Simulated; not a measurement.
**From formation energies to a reaction energy: TiH5**

Method: DFT PBE, scalar-relativistic, plane waves, PAW. Settings: cutoff 420 eV, Γ-centred meshes spaced at most about 0.3 Å⁻¹, and about 0.25 Å⁻¹ or finer for metals (2π included), Gaussian smearing. No spin polarisation.

Formation energies are uncorrected and refer to the elements' standard structures at the same level (H₂ as a molecule).

All energies are static (0 K, no zero-point motion). With hydrogen, zero-point motion can shift formation energies by some tens of meV/atom.

A trial sheet of TiH5 (reached from: random sheet; relaxed: layer group p-6m2 (No. 78), a = 3.058 Å, b = 3.058 Å, γ = 120.0°, thickness 3.55 Å between the outermost nuclei) has a formation energy of 0.216 eV/atom. At its composition the lowest mixture among the elements and 4 reference phases computed alike (others may be missing) consists of these:

```
        phase             source  ΔE_f (eV/atom)
     H2 (gas)            element           0.000
TiH2 (I4/mmm)  Materials Project          -0.494
```

Task: Write the balanced decomposition and find its energy per atom, per formula unit and per mole of formula units.

Result: Balancing Ti and H gives 2 TiH5 → 3 H2 + 2 TiH2. The left side holds 12 atoms, and the products take 6/12 (H2) and 6/12 (TiH2) of them. The mixture therefore lies at 6/12 × (0.000) + 6/12 × (-0.494) = -0.247 eV/atom. The reaction energy is -0.247 − (0.216) = -0.463 eV/atom. Times 6 atoms that is -2.778 eV per TiH5, and times 96.485 it is -268 kJ per mole of TiH5. Decomposition is downhill, so the trial structure is unstable against this mixture. Entropy of the gas would favour the products further at finite temperature. The rivals are bulk phases, so the margin includes the cost of making a free sheet.
